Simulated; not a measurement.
B:
```
CELL_PARAMETERS angstrom
      2.43892     1.40811     4.16495
     -2.43892     1.40811     4.16495
      0.00000    -2.81623     4.16495
ATOMIC_POSITIONS crystal
  B  0.01026 0.65416 0.01026
  B  0.98974 0.34584 0.98974
  B  0.01026 0.01026 0.65416
  B  0.98974 0.98974 0.34584
  B  0.65416 0.01026 0.01026
  B  0.34584 0.98974 0.98974
  B  0.22085 0.63099 0.22085
  B  0.77915 0.36901 0.77915
  B  0.22085 0.22085 0.63099
  B  0.77915 0.77915 0.36901
  B  0.63099 0.22085 0.22085
  B  0.36901 0.77915 0.77915
```

Relaxed with HSE06. Special points in fractions of this cell's reciprocal vectors: Γ (0.000, 0.000, 0.000); T (0.500, 0.500, 0.500); H2 (0.757, 0.243, 0.500); H0 (0.500, -0.243, 0.243); L (0.500, 0.000, 0.000); S0 (0.371, -0.371, 0.000); S2 (0.629, 0.000, 0.371); F (0.500, 0.000, 0.500).

Q: List the band energies nearest the valence-band maximum at these points for the unnamed program at the HSE06 level (PAW).

A: In eV from the valence-band maximum; about four levels below and three above (degenerate sets whole), none deeper than 8.9 eV; points with the same levels are listed once.

| k | below | above |
|---|---|---|
| Γ | -1.57 -1.16 -1.16 -0.40 | 2.04 5.68 5.68 |
| T | -3.32 -2.08 -2.08 0.00 | 3.39 3.58 3.58 |
| H2 | -2.83 -2.56 -2.22 -2.11 | 2.45 3.49 3.97 |
| L | -2.96 -2.24 -1.88 -0.88 | 2.60 4.17 4.53 |
| S0 | -3.06 -2.81 -2.26 -2.05 | 2.61 2.98 4.05 |
| F | -3.27 -3.00 -2.37 -2.22 | 2.10 3.42 3.75 |

Space group R-3m (α-B12). The HSE06 relaxation kept the symmetry of its start. The hybrid was solved on a coarse mesh, the path and, where they were found, the r²SCAN edge points; its band edges are the extreme levels among these.

Potentials: the later of the program's two PAW sets.
